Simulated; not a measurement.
An unnamed-code run. Input:

Unnamed-code input:
```yaml
crystal:
  lattice:
    - [5.1680639583, 0.0, 0.0]
    - [0.0, 5.146139295, 0.0]
    - [-0.8930299289, 0.0, 5.1596152457]
  atoms:
    - { symbol: Sc, position: [0.6918405346, 0.4725128275, 0.287671754] }
    - { symbol: Sc, position: [0.3081594654, 0.5274871725, 0.712328246] }
    - { symbol: Sc, position: [0.3081594654, 0.9725128275, 0.212328246] }
    - { symbol: Sc, position: [0.6918405346, 0.0274871725, 0.787671754] }
    - { symbol: O, position: [0.5441459546, 0.7462139589, 0.0123283606] }
    - { symbol: O, position: [0.4558540454, 0.2537860411, 0.9876716394] }
    - { symbol: O, position: [0.4558540454, 0.2462139589, 0.4876716394] }
    - { symbol: O, position: [0.5441459546, 0.7537860411, 0.5123283606] }
    - { symbol: F, position: [0.9424253098, 0.3273293089, 0.6594204632] }
    - { symbol: F, position: [0.0575746902, 0.6726706911, 0.3405795368] }
    - { symbol: F, position: [0.0575746902, 0.8273293089, 0.8405795368] }
    - { symbol: F, position: [0.9424253098, 0.1726706911, 0.1594204632] }
kpoints:
  mp_grid: { grid: [6, 6, 6] }
  band_path:
    path:
      - [[0.0, 0.0, 0.0], [0.0, 0.5, 0.0], [0.0, 0.5, 0.5], [0.0, 0.0, 0.5], [0.0, 0.0, 0.0], [-0.5, 0.0, 0.5], [-0.5, 0.5, 0.5], [0.0, 0.5, 0.0], [-0.5, 0.5, 0.0], [-0.5, 0.0, 0.0], [0.0, 0.0, 0.0]]  # Γ-Z-D-B-Γ-A-E-Z-C_2-Y_2-Γ
      - [VBM, CBM]
    npoints: 11
hamiltonian:
  xc: r2scan
  pseudopotentials: { kind: paw }
scf:
  n_extra_bands: 24
  convergence: { dr2_threshold: 0.0000000001 }
  occupations: { method: fixed }
checkpoint: { write: static.run }
output:
  forces: true
  stress: true
  eigenvalues: true
  cutoff_correction: 700 eV
  dos:
    e_range: [-15.0, 12.0]
    de: 0.05
    nscf_kmesh: { grid: [8, 8, 8] }
    projected: { site_lists: { cell: [F, O, Sc] } }
```

Output (shortened):

```
Pseudopotentials: kind: paw
Pseudopotential: Sc, paw, valence charge 11
Pseudopotential: O, paw, valence charge 6
Pseudopotential: F, paw, valence charge 7
Functional definition: r2SCAN
Crystal: 12 atoms, lattice volume = 137.223 Å³
Basis set: ecut = 500 eV, 3521 PW (Γ), exchange–correlation on 160×160×160 points (64 copies of the dense FFT grid, shifted against one another)
Bands: 72, of which v1, the nominal top of the filled ones, is band 48 counted from 1 (47 counted from 0)
Symmetry: 4 space group operations
Space group: P21/c (ITA 14), of the structure as read, at distance tolerance 5.2e-5 Å
k-points: 80 of 216
PAW frozen core: Sc, regenerated for the run's functional
PAW frozen core: O, regenerated for the run's functional
PAW frozen core: F, regenerated for the run's functional
Initial wavefunctions: pseudopotential atomic-orbital guess
Eigensolver: davidson
Functional: x = r2scan, c = r2scan; τ floored in thin density (d = 2e-4 eV/Å³)
SCF iter   1: F=—  HF=-14102.485258 eV  |F-HF|=—  |Δ(HF+E_count)|=         —  Δρ=1.57e-2  dr2=3.59e-1  dr2_τ=5.10e-1  ethr=1.77e-3  ⟨swp⟩=4.0  Hψ=19010  notcnv=0  defer=1503
all-band conjugate gradients solve this SCF's bands
preconditioner: auto → Resta (q_TF=auto, 2.571 Å⁻¹)
SCF iter   2: F=—  HF=-14102.720530 eV  |F-HF|=—  |Δ(HF+E_count)|=   2.35e-1  Δρ=6.32e-3  dr2=2.24e-2  dr2_τ=1.10e-2  ethr=3.74e-4  ⟨swp⟩=2.0  Hψ=9185  notcnv=0  defer=1621
SCF iter   3: F=—  HF=-14102.718146 eV  |F-HF|=—  |Δ(HF+E_count)|=   2.38e-3  Δρ=2.72e-3  dr2=5.76e-3  dr2_τ=7.30e-4  ethr=2.33e-5  ⟨swp⟩=2.0  Hψ=6721  notcnv=0  defer=1760
SCF iter   4: F=—  HF=-14102.717639 eV  |F-HF|=—  |Δ(HF+E_count)|=   5.06e-4  Δρ=6.88e-4  dr2=5.21e-4  dr2_τ=1.01e-4  ethr=6.00e-6  ⟨swp⟩=2.0  Hψ=7906  notcnv=0  defer=1760
SCF iter   5: F=—  HF=-14102.717619 eV  |F-HF|=—  |Δ(HF+E_count)|=   2.08e-5  Δρ=2.90e-4  dr2=7.05e-5  dr2_τ=1.12e-5  ethr=5.42e-7  ⟨swp⟩=2.0  Hψ=6964  notcnv=0  defer=1760
SCF iter   6: F=—  HF=-14102.717618 eV  |F-HF|=—  |Δ(HF+E_count)|=   6.24e-7  Δρ=5.99e-5  dr2=5.04e-6  dr2_τ=4.26e-7  ethr=7.34e-8  ⟨swp⟩=2.0  Hψ=6722  notcnv=0  defer=1439
SCF iter   7: F=—  HF=-14102.717617 eV  |F-HF|=—  |Δ(HF+E_count)|=   6.93e-7  Δρ=2.01e-5  dr2=6.16e-7  dr2_τ=3.88e-8  ethr=5.25e-9  ⟨swp⟩=2.6  Hψ=8015  notcnv=0  defer=1439
SCF iter   8: F=—  HF=-14102.717617 eV  |F-HF|=—  |Δ(HF+E_count)|=   4.11e-8  Δρ=2.64e-6  dr2=1.00e-8  dr2_τ=1.11e-9  ethr=6.41e-10  ⟨swp⟩=2.0  Hψ=6561  notcnv=0  defer=1439
SCF iter  10: F=-14102.717617 eV  HF=-14102.717617 eV  |F-HF|=5.46e-12  |Δ(HF+E_count)|=  3.82e-11  Δρ=1.42e-7  dr2=2.63e-11  dr2_τ=1.58e-12  ethr=1.00e-12  ⟨swp⟩=9.8  Hψ=28267  notcnv=0
SCF 1 converged in 10 iterations: F = -14102.717617 eV  dr2 = 2.63e-11
NSCF: frozen V_eff on 80 k-points
NSCF: frozen V_eff on 80 k-points
NSCF: frozen V_eff on 80 k-points
NSCF: frozen V_eff on 80 k-points
NSCF: frozen V_eff on 80 k-points
NSCF: frozen V_eff on 44 k-points
NSCF: frozen V_eff on 14 k-points
NSCF: frozen V_eff on 27 k-points
NSCF: frozen V_eff on 19 k-points
NSCF: frozen V_eff on 3 k-points
NSCF: frozen V_eff on 11 k-points
NSCF: frozen V_eff on 3 k-points
NSCF: frozen V_eff on 123 k-points
NSCF: frozen V_eff on 170 k-points
SCF converged after 10 iterations
Free energy (F): -14102.717617 eV
Harris-Foulkes:  -14102.717617 eV  (|F-HF|=5.46e-12)
Internal energy: -14102.717617 eV  (E = F + TS)
E sigma→0 (E₀):  -14102.717617 eV
Estimated correction to a cutoff of 700 eV: -0.055456 eV
Fermi energy:    7.060797 eV
--- Per-component energies (eV) ---
  E_band       = -808.638263
  E_kinetic    = 2599.169757
  E_local      = -6571.896665  (includes V_loc(G=0)·N_el)
  E_nonlocal   = 787.479958
  E_hartree    = 2325.933056
  E_xc         = -1024.827550
  E_vxc        = -1472.823413  (∫ρ·V_xc dr)
  E_paw        = -5302.594643  (= ΣΔE_a)
  E_vpaw       = -901.678069  (= ΣTr[D̂ρ^β])
  E_aug_tail   = 0.008290  (compensation charges beyond the density's cutoff)
  E_vtau       = 99.235881  (kinetic-family band-sum trace: ∫τ·v_τ [+ j·A + Jᵃ·Aᵃ] dr)
  E_ewald      = -6914.782522
  E_core_change = -1.207297  (= ΣΔE_core)
  E_smearing   =  0.000000  (= −TS)
  E_closure    =  0.000000  (closes the sum)
  Σ components = -14102.717617   (vs F -14102.717617, Δ=0.00e0)
  [band-id]    e_kinetic+e_local+e_nonlocal+2·e_hartree+e_vxc+e_vpaw+e_augmentation_tail+e_vtau = -808.638149   (vs E_band -808.638263, Δ=1.15e-4)
--- Forces (eV/Å), atoms counted from 1 ---
  atom   1  Sc     0.00166950     0.00030699    -0.00072772
  atom   2  Sc    -0.00166950    -0.00030699     0.00072772
  atom   3  Sc    -0.00166950     0.00030699     0.00072772
  atom   4  Sc     0.00166950    -0.00030699    -0.00072772
  atom   5  O     -0.00095141    -0.00009493     0.00055157
  atom   6  O      0.00095141     0.00009493    -0.00055157
  atom   7  O      0.00095141    -0.00009493    -0.00055157
  atom   8  O     -0.00095141     0.00009493     0.00055157
  atom   9  F      0.00149691     0.00113475     0.00132389
  atom  10  F     -0.00149691    -0.00113475    -0.00132389
  atom  11  F     -0.00149691     0.00113475    -0.00132389
  atom  12  F      0.00149691    -0.00113475     0.00132389
  max |Σ_I F_I| component: 6.51e-19 eV/Å
--- Stress (GPa, compression-positive) ---
       -0.002210       0.000000       0.006282
        0.000000      -0.017109       0.000000
        0.006283       0.000000       0.024497
  P = ⅓ Tr σ = 0.0017 GPa (0.017 kbar)
  The stress holds the Pulay correction. Without it, at fixed plane waves, as pw.x and ABINIT print it: P = -0.1452 GPa
  The stress includes an estimate of the error left by incomplete SCF convergence (largest component -0.0001 GPa).
--- Band table (eV; the first three rows and the last of 80) ---
  k-point 0: bands = ["-42.0655", "-42.0170", "-42.0162", "-42.0025", "-20.2174", "-20.1549", "-20.1019", "-19.8467", "-19.7995", "-19.7543", "-19.7027", "-19.6442", "-19.6316", "-19.6071", "-19.5601", "-19.5597", "-16.1814", "-15.9151", "-15.8597", "-15.8357", "-10.1070", "-9.4297", "-9.3291", "-9.3067", "1.8120", "2.1340", "2.4940", "2.5258", "2.7364", "2.8703", "2.9556", "3.0670", "3.3010", "3.8261", "4.0958", "4.1167", "4.2694", "4.3554", "4.4788", "4.7424", "5.3208", "5.5541", "6.2712", "6.2988", "6.5048", "6.5638", "6.9034", "6.9142", "12.2253", "12.4749", "12.5373", "12.9282", "13.0544", "13.2283", "13.3914", "13.4378", "13.6551", "13.7575", "14.0179", "14.0733", "14.1760", "14.3870", "14.4640", "14.6611", "15.2342", "15.2855", "15.3702", "15.5475", "15.6297", "19.3106", "20.3596", "20.6758"]
  k-point 1: bands = ["-42.0623", "-42.0211", "-42.0145", "-42.0033", "-20.1956", "-20.1335", "-20.0732", "-19.8867", "-19.8160", "-19.7436", "-19.7105", "-19.6422", "-19.6267", "-19.6131", "-19.5913", "-19.5628", "-16.1534", "-15.9068", "-15.8869", "-15.8272", "-10.0621", "-9.4257", "-9.3843", "-9.3145", "1.8512", "2.1952", "2.4558", "2.5826", "2.7494", "2.8965", "2.9737", "3.0864", "3.3887", "3.9607", "3.9939", "4.1794", "4.2511", "4.3985", "4.4148", "4.6739", "5.3580", "5.5722", "6.1166", "6.1863", "6.3621", "6.4849", "6.8126", "6.9307", "12.3185", "12.4393", "12.6306", "12.8972", "13.1611", "13.3007", "13.3941", "13.4437", "13.6772", "13.7261", "14.0143", "14.1880", "14.2391", "14.3597", "14.4135", "14.7937", "15.0968", "15.3013", "15.3036", "15.5097", "15.5656", "18.7027", "20.3689", "20.7398"]
  k-point 2: bands = ["-42.0537", "-42.0299", "-42.0119", "-42.0056", "-20.1343", "-20.0765", "-20.0074", "-19.9407", "-19.8926", "-19.7201", "-19.7186", "-19.7117", "-19.6392", "-19.6210", "-19.5917", "-19.5711", "-16.0848", "-15.9384", "-15.8841", "-15.8322", "-9.9345", "-9.5490", "-9.3952", "-9.3361", "1.9615", "2.2618", "2.4521", "2.6818", "2.7977", "2.8466", "2.9298", "3.4294", "3.4858", "3.8090", "4.0343", "4.2249", "4.3112", "4.4506", "4.4987", "4.6605", "5.4700", "5.5865", "5.8042", "5.8943", "5.9427", "5.9964", "6.9205", "6.9833", "12.4506", "12.4818", "12.7982", "12.8978", "13.2096", "13.2369", "13.4323", "13.5721", "13.7625", "13.7937", "14.0163", "14.2140", "14.2711", "14.3425", "14.4560", "14.8037", "15.1217", "15.1424", "15.3460", "15.5259", "15.5614", "17.5607", "20.4128", "20.7766"]
  k-point 79: bands = ["-42.0259", "-42.0259", "-42.0246", "-42.0246", "-20.1495", "-20.1495", "-20.1099", "-20.1099", "-19.6784", "-19.6784", "-19.6382", "-19.6382", "-19.6276", "-19.6276", "-19.6014", "-19.6014", "-15.9801", "-15.9801", "-15.8952", "-15.8952", "-9.5900", "-9.5900", "-9.5448", "-9.5448", "2.3115", "2.3115", "2.6355", "2.6355", "2.8771", "2.8771", "3.2164", "3.2164", "3.9094", "3.9094", "3.9624", "3.9624", "4.9531", "4.9531", "5.0545", "5.0545", "5.2036", "5.2036", "5.2443", "5.2443", "5.9184", "5.9184", "6.1253", "6.1253", "12.5380", "12.5380", "12.6619", "12.6619", "13.1251", "13.1251", "13.1795", "13.1795", "13.5438", "13.5438", "13.9012", "13.9012", "14.5743", "14.5743", "14.7861", "14.7861", "15.2818", "15.2818", "15.4034", "15.4034", "18.3339", "18.3339", "19.2649", "19.2649"]
  band table: 72 of 72 bands, residual norms ≤ 1.0e-3 eV
```

Cost: very roughly 4 core-minutes on shared cores.

Space group P2_1/c. The first step of the workflow began from a Materials Project structure, measured or hypothetical; the Crystallography Open Database copy checked does not list it. Whether it is the stable phase at ambient conditions was not checked. Symmetry was held in the r²SCAN relaxation; of distortions, only those at the zone centre were tested. No spin polarisation was allowed.

Potentials: the later of the program's two PAW sets.

The unnamed code is a plane-wave DFT program.
